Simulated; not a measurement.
Here is the system:

BaAl$_{2}$ (cubic Laves, MgCu2 type)

Space group Fd-3m, origin choice 1 (No. 227); a = 8.5081 Å, b = 8.5081 Å, c = 8.5081 Å, α = 90.00°, β = 90.00°, γ = 90.00°

```tsv
atom	site	symmetry	x	y	z
Ba	8b	-43m	0.5000	0.5000	0.5000
Al	16c	.-3m	0.1250	0.1250	0.1250
```
(The calculation used a cell of 6 atoms; values per cell refer to that cell.)

Equation-of-state scan: isotropic scaling of the cell above, V₀ being its volume. Symmetry pins the atoms to their sites.

Method: r2SCAN (plane waves to 500 eV, PAW, scalar-relativistic). k mesh 10×10×10 (Γ-centred), Fermi-Dirac smearing 0.05 eV. E stands for the smeared free energy. Compression counts positive. BaAl2 was relaxed with its symmetry unable to fall. This structure of BaAl2 comes from the Materials Project and wasn't matched to a measured cell, so whether it has been observed is unchecked. The zero of ΔE is the relaxed starting cell.

The scan covers V/V₀ from 0.900 to 1.100 in 11 points.

Task: What pressure does the cell carry at V/V₀ = 0.900?

Result: 5.8 GPa.

Task: What is ΔE at V/V₀ = 0.900?

Result: 42 meV/atom.

Task: What is ΔE at V/V₀ = 1.100?

Result: 30 meV/atom.

(A scan under strain: stresses follow from slopes of the energy per volume, elastic moduli from its curvatures.)
